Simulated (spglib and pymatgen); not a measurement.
## LaGa₂ in P6/mmm

Space group P6/mmm (No. 191); a = b = 4.293 Å, c = 4.491 Å, α = β = 90.00°, γ = 120.00°

```
atom  site  symmetry       x       y       z
----  ----  --------  ------  ------  ------
La      1a     6/mmm  0.0000  0.0000  0.0000
Ga      2d      -6m2  0.3333  0.6667  0.5000
```

**Question.** List all atoms of the conventional cell.

**Answer.** 3 atoms, in fractional coordinates:

| atom | x | y | z |
|---|---|---|---|
| La | 0.0000 | 0.0000 | 0.0000 |
| Ga | 0.3333 | 0.6667 | 0.5000 |
| Ga | 0.6667 | 0.3333 | 0.5000 |

Structure: Materials Project mp-19839, relaxed with DFT. Analysis: spglib and pymatgen, 0.01 Å.
